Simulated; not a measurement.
HfCo (CsCl type, Pm-3m) at seven volumes, the unnamed program at the PBE level (PAW), scaled uniformly. One row is withheld.

```tsv
V (Å³/atom)	P (GPa)
14.451	17.29
14.928	10.54
15.404	4.80
15.880	0.00
16.357	?
16.833	-7.71
17.310	-10.84
```

Q: Fit the shown pressures and predict the withheld one.

A: P = (3/2)B₀(x^(7/2) − x^(5/2))[1 + (3/4)(B′ − 4)(x − 1)] with x = (V₀/V)^(2/3). Least squares on the six rows gives V₀ = 15.877 Å³/atom, B₀ = 150 GPa, B′ = 4.26. At V = 16.357, x = 0.9803 and P = -4.19 GPa. The run itself gave -4.10 GPa.

The workflow started from an entry of the Crystallography Open Database (COD). Its standing as an ambient phase is unchecked. The cell was relaxed with PBE under the symmetry of its start; its stability against distortions is not shown here. The final state is ferromagnetic, chosen from 3 collinear starts compared on coarse meshes (ties went to the first, and starts can fall back to one state), not a proven ground state. Spin–orbit coupling is left out wherever it is not named.

Potentials: the later of the program's two PAW sets.
